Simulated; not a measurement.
In PBEsol in a plane-wave PAW code, CdTe in the hexagonal phase (P6_222; Cd on 3d, Te on 3c) relaxes to a = 4.523 Å, c = 10.264 Å. Against the elements it lies at -0.30 eV/atom, with no fitted shifts.

It is gapped at this level: 0.09 eV (indirect). The valence maximum lies at A and the conduction minimum at Γ. Gap from PBEsol with spin–orbit coupling: none (metallic). Electrons at the band edge weigh 0.014, 0.051, 0.051 mₑ (principal values). The hole mass is 0.26, 0.26, 0.48 mₑ (principal values).

Without the LO–TO term the highest mode at Γ lies at 169 cm⁻¹.

The start of the workflow was typed in or built on a structure type; neither database checked (COD, Materials Project) lists it. It is not the phase usual at ambient conditions (space group No. 216). The PBEsol relaxation kept the symmetry of its start; its stability against distortions is not shown here. Point labels and valley counts follow the cell and symmetry of the run, lower than the named group. The references are the lowest solids computed at this level, not always the standard phases. Spin–orbit coupling is left out wherever it is not named.

Potentials: the earlier of the program's two PAW sets. The files were generated under PBE; for other functionals the program regenerates the frozen cores, and for LDA and PBEsol the local potential too.
